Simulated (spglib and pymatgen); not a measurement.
Li in R-3m

Space group R-3m, hexagonal axes (No. 166); a = b = 3.079 Å, c = 22.369 Å, α = β = 90.00°, γ = 120.00°

```
atom  site  symmetry       x       y       z
----  ----  --------  ------  ------  ------
Li      6c        3m  0.0000  0.0000  0.2230
Li      3a       -3m  0.0000  0.0000  0.0000
```

Problem. Expand the sites to the full conventional cell.

Solution. 9 atoms, in fractional coordinates:

| atom | x | y | z |
|---|---|---|---|
| Li | 0.0000 | 0.0000 | 0.2230 |
| Li | 0.0000 | 0.0000 | 0.7770 |
| Li | 0.3333 | 0.6667 | 0.4437 |
| Li | 0.3333 | 0.6667 | 0.8897 |
| Li | 0.6667 | 0.3333 | 0.1103 |
| Li | 0.6667 | 0.3333 | 0.5563 |
| Li | 0.0000 | 0.0000 | 0.0000 |
| Li | 0.3333 | 0.6667 | 0.6667 |
| Li | 0.6667 | 0.3333 | 0.3333 |

Structure: Materials Project mp-1018134, relaxed with DFT. By spglib and pymatgen, symprec 0.01 Å.
